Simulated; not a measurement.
## Sn: stiffness from a series of strains

```
CELL_PARAMETERS angstrom
0.00000 3.24560 3.24560
3.24560 0.00000 3.24560
3.24560 3.24560 0.00000
ATOMIC_POSITIONS crystal
Sn 0.50000 0.50000 0.50000
Sn 0.75000 0.75000 0.75000
```

Atom numbers follow the list: Sn1, Sn2.

The conventional cell has a = 6.491 Å, b = 6.491 Å, c = 6.491 Å, α = 90.00°, β = 90.00°, γ = 90.00°. Sn (atom 1) is surrounded by 4 Sn at 2.81 Å.

The cell is COD entry 9008568, as deposited and not checked against the literature; nothing was relaxed.

Spin–orbit coupling is left out, though it moves levels of the heavy atoms by tenths of an eV or more.

Method: DFT, LDA, all-electron LAPW, scalar-relativistic.

Sampling and basis: a Γ-centred 9×9×9 k mesh, Fermi–Dirac smearing of 0.03 eV, basis error target 0.25 meV/atom, no spin polarisation.

The strain is applied along the Cartesian axes of the cell as listed (γ is the engineering shear, twice εxy = εyz = εzx). Fractional coordinates are held (clamped ions).

σ is the change of stress from the unstrained cell, whose pressure is -0.35 GPa (positive in compression); in σ tension is positive, so slopes are stress–strain coefficients at that pressure. In a metal the k mesh adds noise.

Only quantities that a quadratic follows smoothly over the whole series are listed; rougher ones are left out.

```
      γ  σxy (GPa)
-0.0300      -1.60
-0.0200      -1.03
 0.0000       0.00
 0.0100       0.47
 0.0200       0.92
 0.0300       1.36
```

Fit the series and read off the stiffness at zero strain.

Least-squares fits y = p0 + p1 x + p2 x² to the rows give σxy (GPa): p1 = 49.1, p2 = -130. So C44 (clamped ions) = 49 GPa.

One run, at γ = -0.0100, is withheld. Predict its row.

The fits give -0.51; the run gave -0.50.

Cost: 7 timed runs behind this (inputs of 2 atoms) took 41 to 52 s of wall time each (median 48 s), on one thread of Arm Neoverse V1 or Arm Neoverse V2. Launch command: `dft run input.yaml --threads 1 --pin off --max-ram 3072MiB --backend cpu --events-out ev --progress --plain --runs-dir out`. The hosts were shared, so the times are rough. The program was a development build.
